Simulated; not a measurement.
SnO (P4/nmm), relaxed with PBE (plane waves, PAW): a = b = 3.868 Å, c = 5.071 Å, α = β = γ = 90.00°.

* **gap (eV)**: 0.50
* **ΔH_f (eV/atom)**: -1.25
* **B₀ by P(V) fit (GPa)**: 18.4

### Question
The same phase is relaxed and computed with LDA in the same code. What are the cell and these values now?

### Answer
a = 3.770 Å, b = 3.770 Å, c = 4.662 Å, α = 90.00°, β = 90.00°, γ = 90.00°.

- gap (eV): none
- ΔH_f (eV/atom): -1.37
- B₀ by P(V) fit (GPa): 37.8

Weakly bound layers, chains or molecules computed without a dispersion correction, so cells and soft constants are ill determined: SnO, P4/nmm (Sn on 2c, O on 2a) with PBE; SnO, P4/nmm (Sn on 2c, O on 2a) with LDA. All cells were relaxed under the symmetry of their starts (and spin orders); stability against distortions was not tested throughout. Spin–orbit coupling is left out wherever it is not named.

Potentials: the later of the program's two PAW sets.

The program is a plane-wave DFT code.

Formation energies count from the lowest solids of the elements computed at the same level, not from gases.
